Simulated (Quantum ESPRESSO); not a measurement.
**Electric field gradients in KCNO**

```xyz
8
Lattice="-3.5787 3.0729 3.0880 3.5787 -3.0729 3.0880 3.5787 3.0729 -3.0880" Properties=species:S:1:pos:R:3 pbc="T T T"
K      0.0000     0.0000     1.5602
K      3.5787     0.0000     1.5602
C      1.7893     3.0551     1.5349
C      1.7893     0.0179     4.6229
N      1.7893     2.2182     0.6788
N      1.7893     0.8548     3.7668
O      5.3680     0.8574    -0.6860
O     -1.7893     2.2155     2.4020
```
The cell comes from the Materials Project (a computed structure). It is KCNO in Ima2; whether this form has been observed was not checked. Stability against distortions was not tested. Forces on the atoms reach 0.36 eV/Å at this level.

Computed: field gradients by PBE PAW (JTH datasets; density from pw.x of a modified build of Quantum ESPRESSO, gradients reconstructed from it by a script), 25 Ha, k-mesh 5×5×5 through Γ.

| site | site symmetry | Vzz (a.u.) | η_Q | ∣C_Q∣ (MHz) |
|---|---|---|---|---|
| K (atoms 1, 2) | 2 | 0.113 | 0.67 | 1.55 (³⁹K) |
| C (atoms 3, 4) | m | -0.448 | 0.01 | – |
| N (atoms 5, 6) | m | -0.184 | 0.25 | 0.88 (¹⁴N) |
| O (atoms 7, 8) | m | 1.156 | 0.00 | 6.96 (¹⁷O) |

Quadrupole moments taken as inputs (sizes, barn, from the tables of PySCF and pymatgen): ³⁹K 0.0585, ¹⁴N 0.0204, ¹⁷O 0.0256.

Principal values are ordered |Vxx| ≤ |Vyy| ≤ |Vzz|, η = (Vxx − Vyy)/Vzz, and C_Q = eQVzz/h is given by its size. Cores are frozen. Against all-electron runs on small test molecules, this scheme's |Vzz| missed by +10 % on K, +9 % on C, under 1 % on N, −2 to +6 % on O.
